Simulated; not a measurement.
InGaN2:
```cif
data_GaInN2
_chemical_formula_sum 'In1 Ga1 N2'
_space_group_name_H-M_alt 'P3m1'
_space_group_IT_number 156
_space_group_name_Hall 'P 3 -2"'
_cell_length_a 3.35353
_cell_length_b 3.35353
_cell_length_c 5.49962
_cell_angle_alpha 90.000
_cell_angle_beta 90.000
_cell_angle_gamma 120.000
loop_
_atom_site_label
_atom_site_type_symbol
_atom_site_symmetry_multiplicity
_atom_site_Wyckoff_symbol
_atom_site_fract_x
_atom_site_fract_y
_atom_site_fract_z
_atom_site_occupancy
In1 In 1 a 0.00000 0.00000 0.99711 1
Ga1 Ga 1 c 0.66667 0.33333 0.49592 1
N1 N 1 c 0.66667 0.33333 0.14601 1
N2 N 1 a 0.00000 0.00000 0.60256 1
```

Relaxed at zero pressure with the unnamed program at the PBEsol level (PAW).

The volume is raised by 9 % and shape and atoms relax at that volume. What pressure results, and how do the axes share the change?

-10.9 GPa; a 3.1 %, b 3.1 %, c 2.5 %; the energy rises by 45 meV/atom.

The gap sampled on the k-mesh is 0.31 eV before. And after?

0.00 eV.

Give the new structure.


Space group P3m1 (No. 156); a = 3.458 Å, b = 3.458 Å, c = 5.638 Å, α = 90.00°, β = 90.00°, γ = 120.00°

```
atom  site  symmetry       x       y       z
----  ----  --------  ------  ------  ------
In      1a       3m.  0.0000  0.0000  0.9998
Ga      1c       3m.  0.6667  0.3333  0.4943
N       1c       3m.  0.6667  0.3333  0.1443
N       1a       3m.  0.0000  0.0000  0.6032
```

The phase is kept; no other phase was compared at this pressure.

The first step of the workflow began from a Materials Project structure, measured or hypothetical; the Crystallography Open Database copy checked does not list it. With In and Ga taken as one species the cell has the higher symmetry P6_3mc, so it may be an ordered model of a mixed-site phase. Whether it is the stable phase at ambient conditions was not checked. The PBEsol relaxation kept the symmetry of its start; of distortions, only those at the zone centre were tested. Scalar-relativistic: spin–orbit coupling is off unless named, which matters more the heavier the elements.

Potentials: the later of the program's two PAW sets.
